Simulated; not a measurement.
MgGa₂O₄ as an ordered normal spinel (Fd-3m, all Ga on octahedral sites; real crystals are largely inverse) at seven volumes, PBE in a plane-wave PAW code, atoms relaxed in a fixed cubic cell at each. One row is withheld.

| V (Å³/atom) | P (GPa) | gap on the k-mesh (eV) |
|---|---|---|
| 9.803 | 18.83 | 3.89 |
| 10.126 | 11.52 | 3.62 |
| 10.449 | 5.30 | 3.37 |
| 10.772 | 0.01 | 3.13 |
| 11.095 | -4.49 | 2.91 |
| 11.418 | -8.32 | 2.69 |
| 11.742 | ? | ? |

Fit the shown pressures and predict the withheld one.

Third-order Birch–Murnaghan: P = (3/2)B₀(x^(7/2) − x^(5/2))[1 + (3/4)(B′ − 4)(x − 1)] with x = (V₀/V)^(2/3). Least squares on the six rows gives V₀ = 10.773 Å³/atom, B₀ = 162.4 GPa, B′ = 4.36. At V = 11.742, x = 0.9442 and P = -11.60 GPa. The run itself gave -11.57 GPa.

Do the same for the gap.

A parabola in y = ln(V/V₀) gives E_g = 3.13 + (-7.7)y + (3)y² eV; at y = 0.0861 that is 2.49 eV. The run gave 2.49 eV.

Symmetry was held in the PBE relaxation. Scalar-relativistic: spin–orbit coupling is off unless named, which matters more the heavier the elements.

Potentials: the later of the program's two PAW sets.
